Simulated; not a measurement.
Te (P3_221), relaxed and computed with several functionals (plane waves, PAW).

```tsv
functional	a (Å)	c (Å)	V (Å³/atom)	gap (eV)
PBEsol	4.317	5.957	32.05	none
r²SCAN+D4	4.517	5.924	34.89	0.41
PBE	4.524	5.951	35.17	0.21
r²SCAN	4.626	5.903	36.47	0.55
LDA	4.278	5.928	31.32	none
PBE+D3(BJ)	4.314	5.973	32.09	none
```

Not the usual ambient phase: Te, P3_221 (Te on 3a). Weakly bound layers, chains or molecules computed without a dispersion correction, so cells and soft constants are ill determined: Te, P3_221 (Te on 3a) with PBEsol; Te, P3_221 (Te on 3a) with PBE; Te, P3_221 (Te on 3a) with r²SCAN; Te, P3_221 (Te on 3a) with LDA. All cells were relaxed under the symmetry of their starts (and spin orders); stability against distortions was not tested throughout. Scalar-relativistic: spin–orbit coupling is off unless named, which matters more the heavier the elements.

Potentials: the later of the program's two PAW sets.

The program is a plane-wave DFT code.
